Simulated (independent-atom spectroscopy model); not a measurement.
X-ray reflectivity of TaN / NiO / ZrO₂ / Si

Model calculation of the specular X-ray reflectivity by Parratt recursion with Névot-Croce roughness and Henke factors; no beam divergence or background; θ is the grazing angle of incidence, not 2θ. Photon energy 10000 eV; layers from the top.

```csv
layer,density (g/cm³),thickness (nm),roughness of its top (nm)
TaN,13.23,18.8,0.7
NiO,6.24,9.67,0.23
ZrO₂,5.18,46.1,0.58
Si,2.33,substrate,0.25
```

| θ (°) | log₁₀ R |
| --- | --- |
| 0.06 | -0.02 |
| 0.07 | -0.03 |
| 0.08 | -0.03 |
| 0.09 | -0.03 |
| 0.1 | -0.04 |
| 0.11 | -0.04 |
| 0.12 | -0.05 |
| 0.13 | -0.05 |
| 0.14 | -0.06 |
| 0.15 | -0.06 |
| 0.16 | -0.07 |
| 0.17 | -0.07 |
| 0.18 | -0.08 |
| 0.19 | -0.08 |
| 0.2 | -0.09 |
| 0.21 | -0.10 |
| 0.22 | -0.10 |
| 0.23 | -0.11 |
| 0.24 | -0.12 |
| 0.25 | -0.13 |
| 0.26 | -0.14 |
| 0.27 | -0.15 |
| 0.28 | -0.16 |
| 0.29 | -0.18 |
| 0.3 | -0.20 |
| 0.31 | -0.22 |
| 0.32 | -0.25 |
| 0.33 | -0.29 |
| 0.34 | -0.33 |
| 0.35 | -0.39 |
| 0.36 | -0.47 |
| 0.37 | -0.58 |
| 0.38 | -0.70 |
| 0.39 | -0.84 |
| 0.4 | -1.02 |
| 0.41 | -1.13 |
| 0.42 | -1.13 |
| 0.43 | -1.15 |
| 0.44 | -1.17 |
| 0.45 | -1.14 |
| 0.46 | -1.17 |
| 0.47 | -1.30 |
| 0.48 | -1.46 |
| 0.49 | -1.55 |
| 0.5 | -1.68 |
| 0.51 | -1.94 |
| 0.52 | -2.04 |
| 0.53 | -1.89 |
| 0.54 | -1.87 |
| 0.55 | -1.94 |

The reflectivity stays below one half from 0.34° on. Away from its ends the grid shows 2 minima deeper than 0.02 in log₁₀ R, and log₁₀ R is -1.9 at 0.55°.
